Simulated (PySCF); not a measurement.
# What different calculations give for C7H8O (SMILES Cc1ccc(O)cc1)

**Molecular properties.** Highest occupied level: -6.05 eV (B3LYP/def2-TZVP, PySCF) [1]. Highest occupied level: -7.46 eV (CAM-B3LYP/def2-TZVP, PySCF) [2]. Highest occupied level: -5.24 eV (PBE/def2-TZVP, PySCF) [2]. Orbital gap: 5.58 eV (B3LYP/def2-TZVP, PySCF) [1]. Orbital gap: 8.25 eV (CAM-B3LYP/def2-TZVP, PySCF) [2]. Orbital gap: 4.09 eV (PBE/def2-TZVP, PySCF) [2].

[1] gas phase, geometry B3LYP-D3(BJ)/def2-SVP. [2] gas phase, geometry ωB97X-D3(BJ)/def2-SVP.

Read each number with its level of theory.
